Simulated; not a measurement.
Values for one crystal, relaxed and computed with an electronic-structure code at the r²SCAN level (PAW); other levels are named.

| Property | Value |
|---|---|
| Volume per atom | 23.99 Å³ |
| Band gap | 1.37 eV (indirect) |
| Conduction-band minimum | at L (3 equivalent valleys) |
| Valence-band maximum | on the K–Γ line, 78 % of the way from K |
| Smallest direct gap on the standard path | 2.00 eV |
| Formation energy from the elements (no fitted shifts) | -1.80 eV/atom |

**Question.** Pick the material that matches.
A. AlN, rock salt
B. TiO2, Pbca (Ti on 8c, O on 8c, O on 8c)
C. ZrS2, CdI2 type
D. MnS, nearly rock salt

**Answer.** C, ZrS2, CdI2 type

Space group P-3m1 (CdI2 type). The r²SCAN relaxation kept the symmetry of its start. The run is not spin-polarised. A crystal of weakly bound layers computed without a dispersion correction: the cell and the soft elastic constants depend strongly on that. The references are the lowest solids computed at this level, not always the standard phases. Spin–orbit coupling is left out wherever it is not named.

Potentials: the later of the program's two PAW sets.
